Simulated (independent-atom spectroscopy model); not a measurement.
Model calculation of the angle-resolved photoelectron peak ratio of a uniform film on a substrate, with effective attenuation lengths from TPP-2M inelastic mean free paths (nominal band gaps) corrected for elastic scattering by the single-scattering albedo, Dirac-Hartree-Slater cross sections, magic-angle geometry in the dipole approximation. Angles are from the surface normal. Film GaN (5.69 g/cm³) on SrTiO₃ (5.12 g/cm³), photon energy 1253.6 eV, peaks Ga 3p3/2 (film) and O 1s (substrate).

Attenuation lengths: 1.83 nm for the film peak in the film, 1.23 nm for the substrate peak in the film and 1.25 nm in the substrate.

Question: The model is R = R∞·[1 − exp(−d/(L_f cos θ))]/exp(−d/(L_s cos θ)), with L_f and L_s the lengths of the film and substrate peaks in the film, and R∞ = 0.8004 the ratio of the two bulk signals. How thick is the film?

| emission angle (°) | film/substrate ratio |
| --- | --- |
| 0 | 2.16 |
| 10 | 2.23 |
| 20 | 2.46 |
| 30 | 2.94 |
| 40 | 3.90 |
| 45 | 4.75 |
| 50 | 6.09 |
| 55 | 8.39 |

Answer: d = 1.8 nm. At normal emission 1 − exp(−d/L_f) = 0.626 and exp(−d/L_s) = 0.232, which gives R ≈ 2.16.
